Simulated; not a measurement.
# Formation energy of zincblende-structured AcSb

Method: PBEsol, scalar-relativistic; no spin polarisation; PAW, 600 eV, Γ-centred 6×6×6 mesh, 0.05 eV Gaussian smearing; PAW files: the program's generated set soft_2.

The structure was built from a prototype; whether the compound forms in it isn't claimed.

Symmetry: F-43m, No. 216, cubic system. Conventional cell: a = 7.425 Å, b = 7.425 Å, c = 7.425 Å, α = 90.00°, β = 90.00°, γ = 90.00°. Ac (site symmetry -43m) has 4 Sb at 3.22 Å as nearest neighbours. Sb (site symmetry -43m) is surrounded by 4 Ac at 3.22 Å. (Shells end 15 % past the nearest neighbour.)

The elements were computed in their standard states with the same datasets, cutoff and functional (metals past bismuth relaxed, though not below 94.5 % of their measured volumes, the rest of the way estimated from pressure and bulk modulus). Absolute energies hang on the potentials; compare differences alone.

Energy of the relaxed cell (2 atoms, smearing extrapolated to zero): -22267.699 eV. Elements, in eV/atom: Ac -15858.377, Sb -6408.087.

Problem. What is the formation energy?

Solution. [-22267.699 − (1 × -15858.377 + 1 × -6408.087)] / 2 = -0.62 eV/atom, or -60 kJ per mole of atoms.

The value is for 0 K, without zero-point energy. A negative value shows stability against the elements alone, not against other compounds or structures.

Formal charges Ac³⁺, Sb³⁻ balance and leave closed shells on every ion, so a band insulator is expected, and the gap is 1.25 eV.

Semilocal functionals underestimate band gaps, commonly by a third or more. No spin–orbit coupling, a notable omission for heavy elements.

Cost: 5 of the runs behind this (PBEsol single point; inputs of 2 atoms) needed 0.89 to 3.7 s of wall time each (median 0.91 s), on 4 threads of AMD EPYC 9R45 (Zen 5). Launch command: `dft run input.yaml --threads 4 --pin off --max-ram 4096MiB --backend cpu --events-out ev --progress --plain --runs-dir out`. The hosts were shared, so the times are rough. The program was a development build.
